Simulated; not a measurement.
All numbers below come from DFT PBE, scalar-relativistic, plane waves, PAW, and for the lanthanide a 4f-in-core norm-conserving potential. All cells share a 690 eV cutoff and Γ-centred k meshes spaced at most about 0.3 Å⁻¹ (about 0.25 or finer for metals, 2π included). Collinear spin in cells that started with moments and kept them past the coarse steps, no spin elsewhere.

These are static total energies at zero pressure. All come from trial cells, and lower structures may exist.

Question: Which of these relaxed structures of TbAuO₃ is the lowest in energy?
A.

```cif
data_structure
_symmetry_space_group_name_H-M 'P6/mmm'
_symmetry_Int_Tables_number 191
_cell_length_a 4.4793
_cell_length_b 4.4793
_cell_length_c 6.2030
_cell_angle_alpha 90.000
_cell_angle_beta 90.000
_cell_angle_gamma 120.000
_cell_volume 107.78
loop_
_atom_site_label
_atom_site_type_symbol
_atom_site_symmetry_multiplicity
_atom_site_Wyckoff_symbol
_atom_site_fract_x
_atom_site_fract_y
_atom_site_fract_z
_atom_site_occupancy
Tb1 Tb 1 b 0.00000 0.00000 0.50000 1
Au1 Au 1 a 0.00000 0.00000 0.00000 1
O1 O 3 g 0.50000 0.00000 0.50000 1
```

B.

```cif
data_structure
_symmetry_space_group_name_H-M 'Pm-3m'
_symmetry_Int_Tables_number 221
_cell_length_a 4.1126
_cell_length_b 4.1126
_cell_length_c 4.1126
_cell_angle_alpha 90.000
_cell_angle_beta 90.000
_cell_angle_gamma 90.000
_cell_volume 69.56
loop_
_atom_site_label
_atom_site_type_symbol
_atom_site_symmetry_multiplicity
_atom_site_Wyckoff_symbol
_atom_site_fract_x
_atom_site_fract_y
_atom_site_fract_z
_atom_site_occupancy
Tb1 Tb 1 b 0.50000 0.50000 0.50000 1
Au1 Au 1 a 0.00000 0.00000 0.00000 1
O1 O 3 d 0.50000 0.00000 0.00000 1
```

C.

```cif
data_structure
_symmetry_space_group_name_H-M 'Pm-3m'
_symmetry_Int_Tables_number 221
_cell_length_a 4.4161
_cell_length_b 4.4161
_cell_length_c 4.4161
_cell_angle_alpha 90.000
_cell_angle_beta 90.000
_cell_angle_gamma 90.000
_cell_volume 86.12
loop_
_atom_site_label
_atom_site_type_symbol
_atom_site_symmetry_multiplicity
_atom_site_Wyckoff_symbol
_atom_site_fract_x
_atom_site_fract_y
_atom_site_fract_z
_atom_site_occupancy
Tb1 Tb 1 b 0.50000 0.50000 0.50000 1
Au1 Au 1 a 0.00000 0.00000 0.00000 1
O1 O 3 c 0.50000 0.00000 0.50000 1
```

Answer: B. It has the cubic perovskite type, space group Pm-3m (No. 221); the next, C, with the cubic perovskite type, space group Pm-3m (No. 221), lies 243 meV/atom higher. Largest moments: B no spin, C 0.6 μB, A no spin. Counting O atoms around Au and Tb (those within 1.25 times the shortest such distance or 1.15 times the sum of covalent radii, 1.27 where that leaves under three; the shortest distance is added where it exceeds 1.18 times the sum of covalent radii), the lowest has Tb 12, Au 6 and the next has Tb 6, Au 12 from 3.1 Å.

These runs have no spin–orbit coupling, which can matter for Au. A magnetic state wasn't ruled out in cells without spin, among them Pm-3m at 13.9 Å³/atom. Another magnetic order may lie lower. Cells relaxed within their symmetry can be saddle points. Some structure types and database cells were kept out of the candidates from the start, so a known form may be missing.

The lanthanide is trivalent by construction, without f bands, f moments or other valences.

Timing: 3 of the runs behind this (PBE cell relaxation; inputs of 5 atoms) took 36 s to 2.2 min of wall time each, on one thread of Arm Neoverse V1. Launch command: `dft run input.yaml --threads 1 --pin off --max-ram 2560MiB --backend cpu --events-out ev --progress --plain --runs-dir out`. The hosts were shared with other jobs. The program was a development build.
